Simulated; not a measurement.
An elastic tensor (GPa, Voigt order, standard axes) from DFT-PBEsol with PAW potentials:

```
375  189  189  0.0  0.0  0.0
189  375  189  0.0  0.0  0.0
189  189  375  0.0  0.0  0.0
0.0  0.0  0.0  164  0.0  0.0
0.0  0.0  0.0  0.0  164  0.0
0.0  0.0  0.0  0.0  0.0  164
```

Question: Which compound is it?
A. AlOs, CsCl type
B. AlPd, P2_13 (Al on 4a, Pd on 4a)
C. AlNi, CsCl type
D. Al2Au, fluorite or antifluorite type

Answer: A, AlOs, CsCl type

Space group Pm-3m (CsCl type). The cell is a constructed one: a structure type filled with these elements; the Crystallography Open Database copy checked does not list it. Whether it is the stable phase at ambient conditions was not checked. The cell was relaxed with PBEsol under the symmetry of its start; of distortions, only those at the zone centre were tested. The run is not spin-polarised. As this level gives no gap, shear constants depend on the k-mesh and smearing (Fermi–Dirac, 0.1 eV here). Scalar-relativistic: spin–orbit coupling is off unless named, which matters more the heavier the elements.

Potentials: the earlier of the program's two PAW sets. The files were generated under PBE; for other functionals the program regenerates the frozen cores, and for LDA and PBEsol the local potential too.
